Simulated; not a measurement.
Input and command of a calculation (plane waves; scalar-relativistic PAW potentials unless the input names others):

```yaml
crystal:
  lattice:
    - [-2.5351782128, 2.5351782128, 3.5786113151]
    - [2.5351782128, -2.5351782128, 3.5786113151]
    - [2.5351782128, 2.5351782128, -3.5786113151]
  atoms:
    - { symbol: Rb, position: [0.75, 0.25, 0.5] }
    - { symbol: Rb, position: [0.25, 0.75, 0.5] }
    - { symbol: "N", position: [0.0, 0.0, 0.0], spin: 1.07 }
basis:
  ecutwfc: 420
kpoints:
  mp_grid: { grid: [12, 12, 12] }
hamiltonian:
  xc: pbe
scf:
  max_iter: 75
output:
  forces: true
  eigenvalues: true
  stress: true
magnetization:
  spin_polarized: true
```

```bash
dft run input.yaml --threads 1 --pin off --max-ram 2560MiB --backend cpu --events-out ev --progress --plain --runs-dir out
```

Question: Will this input run?

Answer: The program refuses it, because of no occupation method (scf.occupations: {"method": "gaussian", "width": 0.1} → not typed). With the sound run's settings it is accepted.

Abridged log:
```
Error: YAML parse error: `scf.occupations.method` is required: fixed only where the cell keeps a band gap throughout the run, explicit beside scf.occupations.values (under evaluate: without them), else a smearing such as fermi_dirac (scf.occupations.width is optional; its entry in the input reference gives the default)
```